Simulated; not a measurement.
Ru:
```yaml
crystal:
  lattice:
    - [2.37915, 0.00000, 0.00000]
    - [0.00000, 2.37915, 0.00000]
    - [0.00000, 0.00000, 26.00000]
  atoms:
    - { symbol: Ru, position: [0.00000, 0.00000, 0.50000] }
```
Free-standing layer in the xy plane with vacuum along z and no interaction between images.

Relaxed with PBE. Special points in fractions of this cell's reciprocal vectors: M (0.500, 0.500, 0.000); Γ (0.000, 0.000, 0.000); X (0.000, 0.500, 0.000).

List the band energies nearest the Fermi level at these points for PBE in a plane-wave PAW code.

In eV from the Fermi level; about four levels below and three above (degenerate sets whole), none deeper than 8.9 eV; … stands for higher levels left out; points with the same levels are listed once.

```csv
k,below,above
M,-6.41 -2.73 -2.73,0.77 4.92 …
Γ,-5.79 -5.76 -2.32,0.98 1.07 1.07
X,-4.44 -4.10 -0.63 -0.13,1.58 2.67 …
```

Space group P4/mmm (flat square-type). The layer was typed in or built on a layer type; whether it exists free-standing was not checked. It is flat by the symmetry kept. The cell was relaxed with PBE under the symmetry of its start; whether a distortion lowers the energy is not shown. The workflow began spin-polarised and lost its moments. The cell computed holds one magnetic atom, so no antiferromagnetic order was within reach. Spin–orbit coupling is left out wherever it is not named.

Potentials: the later of the program's two PAW sets.
